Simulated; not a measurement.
ZrS2 (CdI2 type), relaxed with LDA (plane waves, PAW): a = b = 3.5957 Å, c = 5.6526 Å, α = β = 90.00°, γ = 120.00°.

```
Item                             Result
-------------------------------  ------
gap (eV)                           0.47
ΔH_f (eV/atom)                    -1.60
B₀ by P(V) fit (GPa)               32.2
electron conductivity mass (mₑ)    0.50
```

The same phase is relaxed and computed with r²SCAN+D4 in the same code. What are the cell and these values now?

a = b = 3.680 Å, c = 5.933 Å, α = β = 90.00°, γ = 120.00°.

* **gap (eV)**: 1.26
* **ΔH_f (eV/atom)**: -1.81
* **B₀ by P(V) fit (GPa)**: 23.3
* **electron conductivity mass (mₑ)**: 0.68

Weakly bound layers, chains or molecules computed without a dispersion correction, so cells and soft constants are ill determined: ZrS2, CdI2 type with LDA. All cells were relaxed under the symmetry of their starts (and spin orders); stability against distortions was not tested throughout. Rows with no word on spin ran without spin polarisation. Scalar-relativistic: spin–orbit coupling is off unless named, which matters more the heavier the elements.

Potentials: the later of the program's two PAW sets.

The program is a plane-wave DFT code.

Formation energies count from the lowest solids of the elements computed at the same level, not from gases.
